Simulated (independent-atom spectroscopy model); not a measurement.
Simulated ion backscattering from a thin film (Rutherford cross sections with L'Ecuyer screening, mean atomic weights, no energy loss or resonances); ideal resolution, and atoms about as light as the ion give no peak. Conditions: 2 MeV ⁴He ions, scattering angle 165°.

**Question.** Which composition gives this spectrum?

```tsv
energy (keV)	relative intensity
1138	9.7
1786	55.1
1843	100.0
```

In this model the signal per atom, relative to the largest, is 0.0323 for the peak at 1138, 0.551 for the peak at 1786, 1.00 for the peak at 1843.

A. La₂Si₂Ir
B. LaSi₂Ir₂
C. LaSi₃Ir
D. LaSiIr

**Answer.** C. Assignments: 1138 Si, 1786 La, 1843 Ir. Intensity over signal per atom gives Si 9.7/0.0323 ≈ 300, La 55.1/0.551 ≈ 100, Ir 100.0/1.00 ≈ 100, in the ratio 3 : 1 : 1.
